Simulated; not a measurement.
Structure map: energy, volume and gap of polymorphs

Relaxing one composition in several structure types shows which are competitive, which pressure would favour, and how volume and gap change with structure.

HfGe2, MoSi2 or CaC2 type serves as the reference. The reference is the lowest phase computed, which need not be the stable form in nature.

**Data**

Computed with a plane-wave PAW program. energy: PBE, total energy at 0 K with the change to a 700 eV cutoff added (comparable within one formula alone); volume per atom: PBE, relaxed cell; gap: PBE; bulk modulus: PBE, equation-of-state fit.

The figures follow from the printed values by these rules: ΔE = E − E_ref; ΔV = V − V_ref; temperature scale ΔE/k_B = 11.605 K/meV × ΔE.

```tsv
crystal	E (eV/atom)	V (Å³/atom)	gap (eV)	B₀ (GPa)	ΔE (meV/atom)	ΔV (Å³/atom)	ΔE/k_B (K)
HfGe2, fluorite	−8103.660	22.38	0.00	76.8	372.0	4.19	4300
HfGe2, MoSi2 or CaC2 type, reference	−8104.032	18.19	0.00	99.2	0.0	0.00	0
HfGe2, three-atom tetragonal cell, P4/mmm	−8103.894	22.37	0.00	76.9	138.0	4.18	1600
HfGe2, AlB2 type, P6/mmm	−8103.728	19.09	0.00	–	304.0	0.90	3500
```

Started from generated or typed cells, with no claim that the phase is known: HfGe2, fluorite; HfGe2, MoSi2 or CaC2 type; HfGe2, three-atom tetragonal cell, P4/mmm; HfGe2, AlB2 type, P6/mmm. No gap (0.00) means none at this level, which can close a small real gap. Spin–orbit coupling is left out unless named.

**Worked example**

Worked for HfGe2, three-atom tetragonal cell, P4/mmm:

1. ΔE = 1000 × (−8103.894 − (−8104.032)) = 138.0 meV/atom
2. ΔV = 22.37 − 18.19 = 4.18 Å³/atom
3. ΔE/k_B: 11.605 × 138.0 = 1600 K

**Result**

In order of ΔE, lowest first: HfGe2, MoSi2 or CaC2 type (0.0 ± 5.0), HfGe2, three-atom tetragonal cell, P4/mmm (138.0 ± 5.0), HfGe2, AlB2 type, P6/mmm (304.0 ± 5.0), HfGe2, fluorite (372.0 ± 5.0). The ± follows from allowances picked for this note (energy 0.004 eV/atom, 3 meV/atom on the figure itself), carried to first order and added in quadrature, each row's own inputs moving alone; ≈ joins neighbours closer than their two ± added in quadrature.

The trade-off between low ΔE and low volume per atom leaves these rows undominated: HfGe2, MoSi2 or CaC2 type (0.0, 18.19). The reference is on the front.

No row is clearly denser than the reference, so pressure favours none of them.

**Caveats**

Vibrational free energy is left out, and phases that were not computed could lie lower. Rows are a sample of the computed phases of this formula. Limits of the draw: a spread of over 30 meV/atom, none over 0.9 eV/atom above the reference, within 8 meV/atom of the lowest or within 3 meV/atom of a neighbour. As a rule kept out of such tables: 4f compounds, open-shell compounds run without a Hubbard term, cells found unstable in the tests at hand, cells close to a higher symmetry, and runs set to a pressure or over 12 % in volume from the crystal's fullest run. A dash marks a value that is not given here.
